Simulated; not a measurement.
Consider the following.

MgSe:
```
CELL_PARAMETERS angstrom
      0.00000     2.75420     2.75420
      2.75420     0.00000     2.75420
      2.75420     2.75420     0.00000
ATOMIC_POSITIONS crystal
  Se 0.00000 0.00000 0.00000
  Mg 0.50000 0.50000 0.50000
```

This is the PBE-relaxed structure.

**Question.** All from plane-wave PAW PBE, unless another level is named. Estimate the hole effective mass, band 1 of 3 at the edge.

**Answer.** 0.82 along [100], 19 along [110], 2.3 along [111] (mₑ).

**Question.** Give the hole effective mass, band 3 of 3 at the edge.

**Answer.** 0.16 along [100], 0.13 along [110], 0.13 along [111] (mₑ).

**Question.** What about the band gap?

**Answer.** 1.77 eV (indirect).

**Question.** What about the conduction-band minimum?

**Answer.** at X (3 equivalent valleys).

**Question.** And the valence-band maximum?

**Answer.** at Γ.

**Question.** Next, the weight of the conduction-edge state by species (Voronoi cells)?

**Answer.** Mg 74 %, Se 26 %.

Space group Fm-3m (rock salt). The cell was relaxed with PBE under the symmetry of its start. Spin–orbit coupling is left out wherever it is not named.

Potentials: the later of the program's two PAW sets.
